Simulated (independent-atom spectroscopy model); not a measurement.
# Microprobe k-ratios of RbMgCl₃

Material: RbMgCl₃, density 2.775 g/cm³ (from a DFT-relaxed cell). k-ratios are calculated against notional pure-element standards by Monte Carlo with 8000 tracks; absorption is included, secondary fluorescence is not, and H to Be give no line.

Beam 10 keV at normal incidence, take-off angle 40°.

| line | mass share (%) | k-ratio | k / mass fraction | escaping fraction | mean depth (nm) |
| --- | --- | --- | --- | --- | --- |
| Rb Lα | 39.5 | 0.341 | 0.86 | 0.87 | 310 |
| Mg Kα | 11.2 | 0.112 | 1.00 | 0.81 | 320 |
| Cl Kα | 49.2 | 0.473 | 0.96 | 0.89 | 290 |

Run: 0.46 s of CPU time on 1 thread of Intel(R) Xeon(R) Processor @ 2.60GHz (shared host), peak memory 0.87 GiB. The time includes the standards where they had not yet been cached.
